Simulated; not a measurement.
## RaS in the NiAs-type structure, explained

Method: PBE, scalar-relativistic; no spin polarisation; PAW, 600 eV, Γ-centred 8×8×4 mesh, 0.05 eV Gaussian smearing. The datasets are the program's generated set soft_2.

This is a trial structure: the heavier alkaline earths' oxides and chalcogenides take the rock-salt structure.

The relaxed structure (symmetry read at 0.01 Å). Symmetry: P6_3/mmc, No. 194, hexagonal system. The conventional cell has a = 4.570 Å, b = 4.570 Å, c = 8.051 Å, α = 90.00°, β = 90.00°, γ = 120.00°. Ra (site symmetry -3m) is surrounded by 6 S at 3.32 Å. S (site symmetry -6m2) has 6 Ra at 3.32 Å as nearest neighbours. (Neighbours are counted to 15 % beyond the shortest distance.)

Q: Should it be a metal or an insulator?

A: Formal charges Ra²⁺, S²⁻ balance and leave closed shells on every ion, so a band insulator is expected, and the gap is 2.45 eV.

Q: How ionic is it?

A: Bader charges against formal ones: Ra +1.44 (+2), S −1.44 (−2). The cations give up 72 % of the formal charge; Bader charges stay under formal ones because the anions' density reaches into the cations' basins.

Q: How stiff is it, in energy terms?

A: B0·V0 = 36.2 GPa × 36.38 Å³ = 8.23 eV/atom sets the scale: near the minimum ΔE ≈ ½ B0 V0 x², with x = V/V0 − 1, and a pressure of 0.4 GPa squeezes the volume by about 1 %. At the ends of the curve: x = −5.4 % predicts 12.1 meV/atom and the run gives 13.4; x = +10.1 % predicts 41.8 meV/atom and the run gives 35.2. The curve is steeper than the parabola on the compressed side and flatter on the expanded side: the bulk modulus rises with pressure.

Q: Which Debye temperature follows from the elastic moduli?

A: K = 36 GPa and G = 19.5 GPa (Hill). With a density of 5.885 g/cm³ (mean mass 129.0 u, 36.41 Å³/atom), K = 36.2 and G = 19.52 GPa from the unrounded constants, v_l = √((K + 4G/3)/ρ) = 3250 m/s and v_t = √(G/ρ) = 1820 m/s. The mean [(1/v_l³ + 2/v_t³)/3]^(−1/3) is 2030 m/s, and θ_D = (ħ/k_B)(6π²/V)^(1/3) v_m ≈ 180 K, with V the volume an atom.

All results together:

- Volume: 36.41 Å³/atom
- Band gap: 2.45 eV
- Smallest direct gap: 2.58 eV
- Bader charges: Ra 1.44; S -1.44 e
- Formation energy from the elements (0 K, uncorrected): -1.87 eV/atom
- Bulk modulus (Birch–Murnaghan): 36 GPa
- Pressure derivative B0′: 4.4
- Shear modulus (Hill): 19.5 GPa
- Young's modulus: 50 GPa
- Poisson's ratio: 0.27
- Elastically stable: yes

Kohn–Sham gaps of semilocal functionals lie under measured ones, often by a third or more. Spin–orbit coupling, which matters for such heavy elements, is left out.

Wall-clock times with 4 atoms in the input, where recorded: PBE fixed-volume relaxation (7 runs), 27 to 46 s each; PBE single point, 66 s; PBE elastic-constant run, 6.3 min. They ran on 2 threads (processor not recorded). This isn't a like-for-like benchmark. The program was a development build.
